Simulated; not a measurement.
AlGa₃N₄ in space group P-43m (No. 215; Al on 1a, Ga on 3c, N on 4e), DFT-PBEsol with PAW potentials, all energies at zero smearing, with the estimated change up to a 700 eV cutoff added, with one set of potentials and settings (totals compare only within such a set). Cell of 8 atoms (1 Al, 3 Ga, 4 N): -13274.437 eV.

| element | reference phase | E (eV/atom) |
|---|---|---|
| Al | Fm-3m, 1 atoms in the cell | -524.5507 |
| Ga | Cmce, 4 atoms in the cell | -3743.2031 |
| N | P2_13, 8 atoms in the cell | -378.4882 |

Formation energy per atom, worked out: (-13274.437 − 1×(-524.5507) − 3×(-3743.2031) − 4×(-378.4882))/8 = -0.791 eV/atom (-76 kJ per mol of atoms), at 0 K, without zero-point energy or fitted corrections.

The first step of the workflow began from a Materials Project structure, measured or hypothetical; the Crystallography Open Database copy checked does not list it. With Al and Ga taken as one species the cell has the higher symmetry F-43m, so it may be an ordered model of a mixed-site phase. Whether it is the stable phase at ambient conditions was not checked. Symmetry was held in the PBEsol relaxation; of distortions, only those at the zone centre were tested. The references are the lowest solids computed at this level, not always the standard phases (solids in place of the gases).

Potentials: the later of the program's two PAW sets.
